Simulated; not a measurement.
Consider the following.

TiC:
```xyz
4
Lattice="1.4813 -4.6006 0.0000 1.4813 4.6006 0.0000 0.0000 0.0000 3.0993" Properties=species:S:1:pos:R:3 pbc="T T T"
C      1.4813    -1.1966     2.3245
C      1.4813     1.1966     0.7748
Ti     1.4813    -3.3489     2.3245
Ti     1.4813     3.3489     0.7748
```

This is the PBE-relaxed structure.

All from PBE in a plane-wave PAW code, unless another level is named. Estimate the electronic character.

metallic (no gap).

And the formation energy from the elements (no fitted shifts)?

-0.39 eV/atom.

And the density of states at the Fermi level?

0.20 states/eV per atom (mean over ±0.08 eV).

Space group Cmcm. A made-up cell: these elements were put on the sites of a structure type; neither database checked (COD, Materials Project) lists it. It is not the phase usual at ambient conditions (space group No. 225). The PBE relaxation kept the symmetry of its start; whether a distortion lowers the energy is not shown. No spin polarisation was allowed. The references are the lowest solids computed at this level, not always the standard phases.

Potentials: the later of the program's two PAW sets.
